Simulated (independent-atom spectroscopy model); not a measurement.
## X-ray reflectivity of CuO / Si

Calculated: specular X-ray reflectivity by Parratt recursion with Névot-Croce roughness and Henke factors; no beam divergence or background; θ is the grazing angle of incidence, not 2θ. Photon energy 8047.8 eV; layers from the top.

```tsv
layer	density (g/cm³)	thickness (nm)	roughness of its top (nm)
CuO	5.79	15.1	0.98
Si	2.33	substrate	0.14
```

```csv
θ (°),log₁₀ R
0.1,-0.01
0.15,-0.01
0.2,-0.01
0.25,-0.03
0.3,-0.10
0.35,-0.35
0.4,-1.14
0.45,-2.29
0.5,-1.61
0.55,-1.67
0.6,-2.10
0.65,-3.20
0.7,-3.13
0.75,-2.60
0.8,-2.59
0.85,-2.90
0.9,-3.67
0.95,-4.49
1,-3.50
1.05,-3.32
1.1,-3.44
1.15,-3.85
1.2,-4.51
1.25,-4.30
1.3,-3.99
1.35,-3.95
1.4,-4.12
1.45,-4.43
1.5,-4.63
1.55,-4.52
1.6,-4.43
1.65,-4.47
1.7,-4.60
1.75,-4.76
1.8,-4.82
1.85,-4.80
1.9,-4.80
1.95,-4.86
2,-4.94
2.05,-5.02
2.1,-5.06
2.15,-5.08
2.2,-5.11
2.25,-5.16
2.3,-5.22
2.35,-5.26
2.4,-5.30
2.45,-5.33
2.5,-5.37
2.55,-5.41
```

The reflectivity stays below one half from 0.35° on. Away from its ends the grid shows 5 minima deeper than 0.02 in log₁₀ R, and log₁₀ R is -5.4 at 2.55°.
